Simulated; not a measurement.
**Question.** B₂O₃ in space group P3_121 (No. 152; B on 6c, O on 6c, O on 3a) is relaxed with r²SCAN (plane waves, PAW). What lattice parameters of the conventional cell result?

**Answer.** a = 4.343 Å, c = 8.390 Å.

**Question.** Give the free coordinates with the occupied sites.

**Answer.** In one choice of origin and axes:

```json
[
 {"atom": "B", "site": "6c", "symmetry": "1", "x": "0.3975", "y": "0.1678", "z": "0.1086"},
 {"atom": "O", "site": "6c", "symmetry": "1", "x": "0.1437", "y": "0.5457", "z": "0.4620"},
 {"atom": "O", "site": "3a", "symmetry": ".2.", "x": "0.1599", "y": "0.1599", "z": "0.0000"}
]
```

**Question.** Is it a metal or does it have a gap at this level?

**Answer.** A gap of 7.35 eV, indirect.

The first step of the workflow began from a Materials Project structure, measured or hypothetical; the Crystallography Open Database files this formula in space group No. 152, but the cells were not matched. Whether it is the stable phase at ambient conditions was not checked. Symmetry was held in the r²SCAN relaxation; its stability against distortions is not shown here.

Potentials: the earlier of the program's two PAW sets.
